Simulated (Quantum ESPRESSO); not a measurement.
```xyz
5
Lattice="4.9145 0.0000 0.0000 0.0000 5.7992 0.0000 0.0000 0.0000 4.9145" Properties=species:S:1:pos:R:3 pbc="T T T"
Cs     2.4573     2.8996     2.4573
Pb     0.0000     0.0000     0.0000
Cl     0.0000     2.8996     0.0000
F      2.4573     0.0000     0.0000
F      0.0000     0.0000     2.4573
```
The cell was made here from a computed Materials Project entry: one of 3 F replaced by Cl, cell and atoms relaxed (PBE without dispersion, pw.x of a modified build of Quantum ESPRESSO, symmetry kept). The parent is CsPbF3 in Pm-3m; whether this form has been observed was not checked. The swapped cell is a model, not a known phase. Stability against distortions was not tested.

A lattice sum over point charges, one formal value an element (Cs +1, Pb +2, F -1, Cl -1), with no Sternheimer factor, costs far less than a self-consistent run. Taken along the main axis of each site's self-consistent tensor, it gives:

| site | V along that axis, point charges (a.u.) |
|---|---|
| Cs (atom 1) | 0.001 |
| Pb (atom 2) | 0.016 |
| Cl (atom 3) | 0.022 |
| F (atoms 4, 5) | 0.060 |

Task: How do the values of a PBE PAW density (pw.x of Quantum ESPRESSO, JTH datasets) with the all-electron reconstruction of Petrilli and co-workers compare?

Result: 
```json
[
 {"site": "Cs", "Vzz, PAW (a.u.)": "0.403", "PAW over point charges": "–"},
 {"site": "Pb", "Vzz, PAW (a.u.)": "0.135", "PAW over point charges": "8.4"},
 {"site": "Cl", "Vzz, PAW (a.u.)": "0.672", "PAW over point charges": "30"},
 {"site": "F", "Vzz, PAW (a.u.)": "0.605", "PAW over point charges": "10"}
]
```
  Cores are frozen. Against all-electron runs on small test molecules, this scheme's |Vzz| missed by −3 to −9 % on Cl, −6 to +4 % (−29 % in KF) on F. Cs, Pb had no test against all-electron runs. Spin–orbit coupling is left out, a limit on Cs, Pb.
